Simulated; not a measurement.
TaP₄Si₂:
```
CELL_PARAMETERS angstrom
      3.52116     0.00000     0.00000
     -1.76058     3.04941     0.00000
      0.00000     0.00000    45.00000
ATOMIC_POSITIONS crystal
  P  0.33333 0.66667 0.39653
  Si 0.66667 0.33333 0.41812
  P  0.66667 0.33333 0.46746
  Ta 0.00000 0.00000 0.50000
  P  0.66667 0.33333 0.53254
  Si 0.66667 0.33333 0.58188
  P  0.33333 0.66667 0.60347
```
The layer is periodic in x and y and isolated along z.

Relaxed with r²SCAN+D4. Special points in fractions of this cell's reciprocal vectors: Γ (0.000, 0.000, 0.000); M (0.500, 0.000, 0.000); K (0.333, 0.333, 0.000).

Problem. List the band energies nearest the Fermi level at these points for DFT-r²SCAN+D4 with PAW potentials.

Solution. In eV from the Fermi level; about four levels below and three above (degenerate sets whole), none deeper than 8.9 eV; points with the same levels are listed once.

| k | below | above |
|---|---|---|
| Γ | -1.40 -1.40 -1.19 -0.77 -0.77 | 0.41 2.89 2.89 |
| M | -2.23 -1.24 -0.70 -0.48 | 1.47 1.59 2.14 |
| K | -3.41 -2.11 -1.84 -1.72 | 1.07 1.77 2.32 |

Space group P-6m2 (MA2Z4 (prismatic core, outer Z over the empty site)-type). The layer was typed in or built on a layer type; whether it exists free-standing was not checked. Symmetry was held in the r²SCAN+D4 relaxation; whether a distortion lowers the energy is not shown. The workflow began spin-polarised and lost its moments. The cell computed holds one Ta atom, so no antiferromagnetic order was within reach. Scalar-relativistic: spin–orbit coupling is off unless named, which matters more the heavier the elements.

Potentials: the later of the program's two PAW sets.
